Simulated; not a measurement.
**BiAsS: competing structures**

All numbers below come from DFT PBE, scalar-relativistic, plane waves, PAW. All cells share a 420 eV cutoff and Γ-centred k meshes spaced at most about 0.3 Å⁻¹ (about 0.25 or finer for metals, 2π included). No spin polarisation.

Formation energies are uncorrected and refer to the elements' standard structures at the same level.

These are static total energies at zero pressure. Only the structures computed here compete, so a lower one can exist. These runs have no spin–orbit coupling, which can matter for Bi. The reference forms of As and S are held partly by dispersion forces, which this level lacks.

Invented guesses were relaxed alike, and ends that match in structure were merged. ΔE counts from the first row. Coordination counts As or S atoms around Bi (for each partner element, those within 1.25 times its shortest distance or 1.15 times the sum of covalent radii, where it is the nearest in units of that sum or under 1.3; the shortest distance is added where it is long for a bond). The ends were matched against large subsets of the Crystallography Open Database and the Materials Project, so a missing match doesn't prove that a structure is unreported.

| # | reached from | type and space group | atoms | Å³/atom | coordination | ΔE (meV/atom) | gap on mesh (eV) | in databases |
| --- | --- | --- | --- | --- | --- | --- | --- | --- |
| 1 | random cell | P4/nmm (No. 129) | 6 | 26.2 | Bi 8 | 0 | 0.00 | no match |
| 2 | TbOF type (R-3m) | R-3m (No. 166) | 6 | 27.3 | Bi 4 from 3.5 Å | 69 | 0.00 | no match |
| 3 | YPPt type (P-6m2) | P-6m2 (No. 187) | 3 | 22.5 | Bi 12 from 3.2 Å | 224 | 0.00 | no match |
| 4 | BaZnSi type (P6_3/mmc) | P6_3/mmc (No. 194) | 6 | 22.5 | Bi 5 | 240 | 0.00 | no match |
| 5 | YbCuSi type (P6_3/mmc) | P6_3/mmc (No. 194) | 6 | 22.8 | Bi 12 from 3.2 Å | 255 | 0.00 | no match |
| 6 | ErCoC type (Pmmm), changed on relaxing | P4/mmm (No. 123) | 3 | 27.0 | Bi 4 | 417 | 0.00 | no match |

The lowest: Space group P4/nmm (No. 129), tetragonal, a = 5.479 Å, c = 5.233 Å. Around Bi lie 4 As at 3.01 Å and 4 S at 3.06 Å; As has 2 S at 2.62 Å and 4 Bi at 3.01 Å; S has 2 As at 2.62 Å and 4 Bi at 3.06 Å. Its energy over the elements is +0.12 eV/atom. It can't be a ground state, since the elements alone are lower. An observed structure of this formula, if there is one, may be missing.

Space group P4/nmm:1 (No. 129). a = 5.479 Å, b = 5.479 Å, c = 5.233 Å, α = 90.00°, β = 90.00°, γ = 90.00°
```
atom  site  symmetry       x       y       z
  Bi    2c       4mm  0.5000  0.0000  0.2405
  As    2a      -4m2  0.5000  0.5000  0.0000
   S    2b      -4m2  0.5000  0.5000  0.5000
```

The second: Space group R-3m (No. 166), trigonal, a = 4.714 Å, c = 25.576 Å. Bi is surrounded by 3 Bi at 3.15 Å, 3 As at 3.52 Å, 3 S at 3.65 Å and 1 As at 3.83 Å; As is surrounded by 1 S at 2.26 Å, 3 S at 2.73 Å, 3 Bi at 3.52 Å, 3 As at 3.67 Å and 1 Bi at 3.83 Å; S is surrounded by 1 As at 2.26 Å, 3 As at 2.73 Å, 3 S at 3.41 Å and 3 Bi at 3.65 Å. The shortest distance is 2.62 Å (As–S) in the first and 2.26 Å (As–S) in the second. Cells relaxed within their symmetry can be saddle points.

```xyz
6
Lattice="2.3571 1.3609 8.5254 -2.3571 1.3609 8.5254 0.0000 -2.7217 8.5254" Properties=species:S:1:pos:R:3 pbc="T T T"
Bi    0.0000    0.0000    3.4658
Bi    0.0000    0.0000   22.1104
As    0.0000    0.0000   18.2787
As    0.0000    0.0000    7.2975
S     0.0000    0.0000   16.0197
S     0.0000    0.0000    9.5565
```

Some structure types and database cells were kept out of the candidates from the start, so a known form may be missing.
